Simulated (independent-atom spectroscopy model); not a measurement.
X-ray reflectivity of NbN / Si

Calculated: specular X-ray reflectivity by Parratt recursion with Névot-Croce roughness and Henke factors; no beam divergence or background; θ is the grazing angle of incidence, not 2θ. Photon energy 6930.3 eV; layers from the top.

```
layer  density (g/cm³)  thickness (nm)  roughness of its top (nm)
  NbN             7.41            6.31                       0.85
   Si             2.33       substrate                       0.52
```

(θ (°), log₁₀ R): (0.100, -0.02), (0.150, -0.02), (0.200, -0.04), (0.250, -0.06), (0.300, -0.18), (0.350, -0.29), (0.400, -0.41), (0.450, -0.56), (0.500, -0.73), (0.550, -0.92), (0.600, -1.14), (0.650, -1.38), (0.700, -1.67), (0.750, -2.00), (0.800, -2.41), (0.850, -2.96), (0.900, -3.84), (0.950, -3.99), (1.000, -3.40), (1.050, -3.14), (1.100, -3.02), (1.150, -2.98), (1.200, -3.00), (1.250, -3.06), (1.300, -3.16), (1.350, -3.29), (1.400, -3.46), (1.450, -3.67), (1.500, -3.93), (1.550, -4.25), (1.600, -4.65), (1.650, -5.09), (1.700, -5.21), (1.750, -4.98), (1.800, -4.78), (1.850, -4.67), (1.900, -4.61), (1.950, -4.61), (2.000, -4.64), (2.050, -4.71)

The reflectivity stays below one half from 0.4° on. Away from its ends the grid shows 2 minima deeper than 0.02 in log₁₀ R, and log₁₀ R is -4.7 at 2.05°.
